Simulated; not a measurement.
**Energy landscape near a In₂Au₃ structure**

Level of theory: DFT PBE, scalar-relativistic, plane waves, PAW.

Settings: cutoff 420 eV, Γ-centred mesh 8×8×6 on the computed 5-atom cell, Gaussian smearing of 0.10 eV; no spin polarisation.

Reference cell:

```yaml
crystal:
  lattice:
    - [4.62021, 0.00000, 0.00000]
    - [-2.31010, 4.00122, 0.00000]
    - [0.00000, 0.00000, 5.74620]
  atoms:
    - { symbol: In, position: [0.66667, 0.33333, 0.32167] }
    - { symbol: In, position: [0.33333, 0.66667, 0.67833] }
    - { symbol: Au, position: [0.66667, 0.33333, 0.80654] }
    - { symbol: Au, position: [0.33333, 0.66667, 0.19346] }
    - { symbol: Au, position: [0.00000, 0.00000, 0.00000] }
```

Each variant moves atoms of this cell by the vectors given, if any (Å), and then applies a symmetric strain (tensor components, Cartesian axes). The reference cell isn't relaxed at this level. Energies are per atom at zero smearing, counted from the lowest variant. Pressure is positive in compression.

1. strain (xx yy zz yz xz xy, %) -4.15 -3.50 -3.30 -0.08 -0.33 0.49; moves: In1 (0.030, -0.101, 0.082); In2 (-0.039, 0.142, -0.100); Au3 (-0.120, -0.056, -0.017); Au4 (0.183, 0.034, -0.040); Au5 (-0.053, -0.019, 0.074)
2. strain (xx yy zz yz xz xy, %) 3.39 5.74 4.94 -1.89 -3.00 0.07; moves: In1 (-0.136, 0.214, -0.261); In2 (0.094, 0.008, -0.154); Au3 (-0.062, -0.007, 0.270); Au4 (0.036, -0.230, 0.093); Au5 (0.068, 0.015, 0.053)
3. strain (xx yy zz yz xz xy, %) 5.21 5.05 4.38 0.15 -0.10 0.11; moves: In1 (0.029, -0.026, -0.007); In2 (0.009, 0.022, 0.002); Au3 (-0.021, 0.023, -0.006); Au4 (-0.011, 0.001, -0.015); Au5 (-0.006, -0.019, 0.026)
4. strain (xx yy zz yz xz xy, %) 0.72 -5.19 -2.09 -0.04 1.80 -0.85; moves: In1 (-0.013, 0.008, -0.242); In2 (-0.127, -0.044, 0.072); Au3 (-0.072, -0.070, -0.171); Au4 (0.230, 0.015, -0.018); Au5 (-0.018, 0.091, 0.359)
5. strain (xx yy zz yz xz xy, %) -3.84 -1.03 -0.64 1.29 0.00 0.00; moves: In1 (0.000, -0.048, -0.070); In2 (0.000, 0.046, 0.061); Au3 (0.000, -0.040, -0.026); Au4 (0.000, 0.044, 0.015); Au5 (0.000, -0.001, 0.021)
6. strain (xx yy zz yz xz xy, %) 1.77 -3.51 -1.94 -1.25 0.30 0.98; moves: In1 (-0.109, 0.061, 0.003); In2 (0.137, 0.034, -0.064); Au3 (0.015, -0.024, 0.008); Au4 (-0.040, -0.015, 0.068); Au5 (-0.003, -0.056, -0.015)
7. strain (xx yy zz yz xz xy, %) -2.43 -1.90 -1.40 -0.24 -0.03 1.00; moves: In1 (-0.018, -0.004, 0.021); In2 (0.007, 0.017, 0.013); Au3 (-0.016, -0.023, -0.038); Au4 (0.027, 0.001, -0.007); Au5 (0.000, 0.009, 0.010)

| result | ΔE (meV/atom) | P (GPa) | largest force (eV/Å) |
| --- | --- | --- | --- |
| A | 24.5 | 8.71 | 1.28 |
| B | 5.3 | 10.43 | 0.66 |
| C | 18.7 | 11.14 | 0.79 |
| D | 184.1 | 20.96 | 2.53 |
| E | 217.9 | 1.84 | 3.66 |
| F | 213.4 | 19.24 | 2.95 |
| G | 0.0 | -6.03 | 0.21 |

Which variant gave which result?

A is 6, B is 7, C is 5, D is 1, E is 2, F is 4, G is 3.

Spin–orbit coupling is left out, which can shift energies with elements as heavy as these.

Time and hardware: 7 timed runs behind this (PBE single point; inputs of 5 atoms) took 26 to 57 s of wall time each (median 44 s), on one thread (processor not recorded). The program was a development build.
